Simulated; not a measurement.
# CaB6-type PaB₆

Computed with an electronic-structure code (plane waves, PAW, 420 eV cutoff): PBE, scalar-relativistic, collinear spin, Γ-centred 8×8×8 mesh, 0.05 eV Gaussian smearing. The datasets are the program's generated set soft_2.

```cif
data_structure
_symmetry_space_group_name_H-M 'Pm-3m'
_symmetry_Int_Tables_number 221
_cell_length_a 4.0616
_cell_length_b 4.0616
_cell_length_c 4.0616
_cell_angle_alpha 90.000
_cell_angle_beta 90.000
_cell_angle_gamma 90.000
_cell_volume 67.00
loop_
_atom_site_label
_atom_site_type_symbol
_atom_site_symmetry_multiplicity
_atom_site_Wyckoff_symbol
_atom_site_fract_x
_atom_site_fract_y
_atom_site_fract_z
_atom_site_occupancy
Pa1 Pa 1 a 0.00000 0.00000 0.00000 1
B1 B 6 f 0.19667 0.50000 0.50000 1
```

The structure was built from a prototype; whether the compound forms in it isn't claimed.

Magnetic state: ferromagnetic, site spin moments Pa 0.19 μB.

**Question.** Which orbitals carry the states at the Fermi level, and how many states are there?

**Answer.** Within 0.1 eV of it: Pa 5f 78 %, B 2p 15 % (shares among the projected shells). The density of states at the Fermi level is about 4.4 states/eV per cell, averaged over 0.3 eV.

Density of states (tetrahedra, averaged over 0.4 eV; states/eV per cell of 7 atoms; energy in eV from the Fermi level):

| E (eV) | DOS |
| --- | --- |
| -7.65 | 0.5 |
| -7.25 | 1.4 |
| -6.85 | 1.5 |
| -6.45 | 1.7 |
| -6.05 | 2.1 |
| -5.65 | 2.0 |
| -5.25 | 2.4 |
| -4.85 | 3.9 |
| -4.45 | 3.2 |
| -4.05 | 2.7 |
| -3.65 | 3.7 |
| -3.25 | 2.8 |
| -2.85 | 1.5 |
| -2.45 | 0.8 |
| -2.05 | 0.7 |
| -1.65 | 0.6 |
| -1.25 | 1.0 |
| -0.85 | 1.0 |
| -0.45 | 1.9 |
| -0.05 | 4.1 |
| 0.35 | 3.7 |
| 0.75 | 15.6 |
| 1.15 | 7.0 |
| 1.55 | 2.7 |
| 1.95 | 2.5 |
| 2.35 | 2.4 |

These numbers lack spin–orbit coupling. The program flagged that the electronic state may be a saddle point and not a minimum. Site moments are of spin, integrated over atomic spheres.

A lower state of the open shells can't be excluded.

Run time: the run behind this (7 atoms in its input, 2 SCF iterations) took 12 s of wall time on 4 threads (processor not recorded). The program was a development build.
